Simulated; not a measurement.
**Profile along the Al–As line in AlAs (wurtzite)**

AlAs (wurtzite)

```
AlAs
1.0
    4.04122     0.00000     0.00000
   -2.02061     3.49980     0.00000
    0.00000     0.00000     6.64341
Al As
2 2
Cartesian
  2.02061   1.16660   6.64240
  0.00000   2.33320   3.32070
  2.02061   1.16660   4.15447
  0.00000   2.33320   0.83276
```

Fields along a shortest Al–As line of a (1 -1 0 0) plane (2.49 Å), from Al to As, interpolated on the slice's grid (step about 0.2 Å). All values below come from PBE (plane waves to 420 eV, PAW, scalar-relativistic). k mesh 9×9×5. Near the nuclei the fields are pseudised (PAW); where an atom keeps semicore shells as valence, they peak there. AlAs was placed on the wurtzite prototype; in this space group it isn't among the measured cells at hand, so whether it has been observed is unchecked; the measured ambient cells at hand have space group No. 216. AlAs was relaxed with its symmetry unable to fall. The PAW data are the program's earlier set.

| distance from Al (Å) | valence electron density (e/Å³) | electron localisation function |
|---|---|---|
| 0.00 | 0.05 | x |
| 0.25 | 0.06 | x |
| 0.50 | 0.12 | x |
| 0.75 | 0.25 | 0.76 |
| 1.00 | 0.36 | 0.92 |
| 1.25 | 0.46 | 0.90 |
| 1.49 | 0.62 | 0.82 |
| 1.74 | 1.07 | 0.66 |
| 1.99 | 5.49 | x |
| 2.24 | 27.09 | x |
| 2.49 | 46.15 | x |

x: too close to a nucleus for the ELF to mean much.

Density on the Al–As line (2.49 Å) at its midpoint: 0.46 e/Å³. ELF at that point: 0.90. ELF maximum in the middle third of the Al–As line: 0.92, 1.0 Å from Al.
